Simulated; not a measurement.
Input:

MgO:
```cif
data_Mg4O4
_chemical_formula_sum 'Mg4 O4'
_space_group_name_H-M_alt 'Fm-3m'
_space_group_IT_number 225
_space_group_name_Hall '-F 4 2 3'
_cell_length_a 4.25437
_cell_length_b 4.25437
_cell_length_c 4.25437
_cell_angle_alpha 90.000
_cell_angle_beta 90.000
_cell_angle_gamma 90.000
loop_
_atom_site_label
_atom_site_type_symbol
_atom_site_symmetry_multiplicity
_atom_site_Wyckoff_symbol
_atom_site_fract_x
_atom_site_fract_y
_atom_site_fract_z
_atom_site_occupancy
Mg1 Mg 4 a 0.00000 0.00000 0.00000 1
O1 O 4 b 0.50000 0.50000 0.50000 1
```
(The calculation used a cell of 2 atoms; values per cell refer to that cell.)

This is the PBE-relaxed structure.

Q: All from PBE (plane waves, PAW), unless another level is named. Estimate the hole effective mass, band 3 of 3 at the edge.

A: 0.38 along [100], 0.34 along [110], 0.33 along [111] (mₑ).

Q: What about the formation energy from the elements (no fitted shifts)?

A: -2.67 eV/atom.

Q: Give the hole effective mass, band 2 of 3 at the edge.

A: 2.2 along [100], 2.2 along [110], 3.8 along [111] (mₑ).

Symmetry was held in the PBE relaxation. The references are the lowest solids computed at this level, not always the standard phases (solids in place of the gases).

Potentials: the earlier of the program's two PAW sets.

Edges and masses are those of Kohn–Sham bands, whose gap is no quasiparticle gap.
